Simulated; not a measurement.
An acoustic mirror alternates quarter-wave layers of high and low impedance; the larger the ratio, the fewer layers.

bcc W serves as the reference. Each row is paired with the reference. Frequency 2 GHz, 3 pairs, polycrystalline averages.

Computed with a plane-wave PAW program. density: r²SCAN, relaxed cell; longitudinal speed: r²SCAN, elastic tensor, Hill average.

Runs started from generated or typed cells of the structure named: ZnSiP2; bcc W; BP. No claim is made that these are known or stable phases: In2GaAs3 (I-4m2, tI12). Spin–orbit coupling is left out unless named.

| crystal | density (g/cm³) | v_l (km/s) |
|---|---|---|
| Cu2ZnSnS4 (I-4) | 4.60 | 5.11 |
| ZnSiP2 (chalcopyrite) | 3.41 | 7.13 |
| ZnSnP2 (chalcopyrite) | 4.52 | 5.40 |
| CuGaSe2 (chalcopyrite) | 5.54 | 4.51 |
| bcc W, reference | 19.20 | 5.28 |
| In2GaAs3 (I-4m2, tI12) | 5.47 | 4.40 |
| BP (zinc blende) | 2.97 | 11.62 |
| Cs2AgBiBr6 (Fm-3m) | 4.83 | 2.78 |
| CdGeAs2 (chalcopyrite) | 5.50 | 4.32 |

Working rules: Z = ρ v_l; layer = v_l/4f; ratio = larger Z over smaller Z; isolation ≈ 20 × 3 × log₁₀(ratio), up to a constant set by the substrate.

Q: Work out impedance, quarter wave, impedance ratio and isolation for ZnSnP2.

A: 
1. Z = 4.52 × 5.40 = 24.41 MRayl
2. quarter wave: 5.40 km/s/(4 × 2 GHz) = 675 nm
3. impedance ratio: larger of 24.41/101.38 and its inverse = 4.153
4. isolation: 20 × 3 × log₁₀(4.153) = 37 dB

Q: Rank all rows by impedance ratio, highest first.

A: The same steps for every row:

```
crystal                 impedance (MRayl)  quarter wave (nm)  impedance ratio  isolation (dB)
----------------------  -----------------  -----------------  ---------------  --------------
Cu2ZnSnS4 (I-4)                     23.51                639            4.312              38
ZnSiP2 (chalcopyrite)               24.31                891            4.170              37
ZnSnP2 (chalcopyrite)               24.41                675            4.153              37
CuGaSe2 (chalcopyrite)              24.99                564            4.057              36
bcc W, reference                   101.38                660            1.000               0
In2GaAs3 (I-4m2, tI12)              24.07                550            4.212              37
BP (zinc blende)                    34.51               1450            2.938              28
Cs2AgBiBr6 (Fm-3m)                  13.43                348            7.549              53
CdGeAs2 (chalcopyrite)              23.76                540            4.267              38
```

In order of impedance ratio, highest first: Cs2AgBiBr6 (7.549 ± 0.24), Cu2ZnSnS4 (4.312 ± 0.14) ≈ CdGeAs2 (4.267 ± 0.13) ≈ In2GaAs3 (I-4m2, tI12) (4.212 ± 0.13) ≈ ZnSiP2 (4.170 ± 0.13) ≈ ZnSnP2 (4.153 ± 0.13) ≈ CuGaSe2 (4.057 ± 0.13), BP (2.938 ± 0.093). The ± follows from allowances picked for this note (density 1 %, longitudinal speed 3 %), carried to first order and added in quadrature, each row's own inputs moving alone; ≈ joins neighbours closer than their two ± added in quadrature.

Sputtered films are textured or amorphous and softer than these crystals; shear waves need a mirror of their own. Where several phases of a formula are at hand, those over 0.1 eV/atom above the lowest were not drawn (by r²SCAN where it compared them, else by the largest value; a layered or molecular lowest phase counts only with a dispersion term); other phases could lie lower still. Rows are a sample by related chemistry or structure, familiar materials first, kept where one row at least reaches a ratio of 2.5. Limits of the draw: impedance over 8 MRayl; for moduli and speeds, an anisotropy index under 2.5, no layered crystals; no unfamiliar magnets, and cubic perovskites only if shown or known to be stable. As a rule kept out of such tables: 4f compounds, open-shell compounds run without a Hubbard term, cells found unstable in the tests at hand, cells close to a higher symmetry, and runs set to a pressure or over 12 % in volume from the crystal's fullest run.
